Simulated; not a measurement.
The cell below belongs to a search over invented structures; it isn't taken from experiment.

Input and command of a plane-wave DFT calculation:

```yaml
crystal:
  lattice:
    - [0.0, 4.27726451, 3.01243342]
    - [3.08208633, 0.0, 3.01243342]
    - [3.08208633, 4.27726451, 0.0]
  atoms:
    - { symbol: K, position: [0.45250321, 0.45250321, 0.54749679] }
    - { symbol: Hf, position: [0.93384019, 0.93384019, 0.06615981] }
    - { symbol: O, position: [0.16262869, 0.76834874, 0.23165126] }
    - { symbol: O, position: [0.76834874, 0.16262869, 0.83737131] }
basis:
  ecutwfc: 420
kpoints:
  mp_grid: { grid: [5, 5, 5] }
hamiltonian:
  xc: pbe
scf:
  occupations: { method: gaussian, width: 0.2 }
  lower_state_search: "off"
output:
  forces: true
  stress: true
  eigenvalues: true
relax:
  adjacent_minimum: "off"
  f_tol: 0.08
  max_steps: 16
  cell: { stress_tol: 0.8 }
```

```bash
dft run input.yaml --threads 1 --pin off --max-ram 2560MiB --backend cpu --events-out ev --progress --plain --runs-dir out
```

Processor: Intel(R) Xeon(R) Processor @ 2.50GHz (Skylake/Cascade Lake), 1 thread, on a host shared with other jobs.

Question: Estimate time, memory and problem size.

Answer: About 4.8 min, peak memory 0.42 GiB. It solves 29 bands at 27 k points (after reduction by symmetry) with about 1965 plane waves (on the last cell), in 138 SCF iterations over 17 ionic steps, the closing evaluation included.
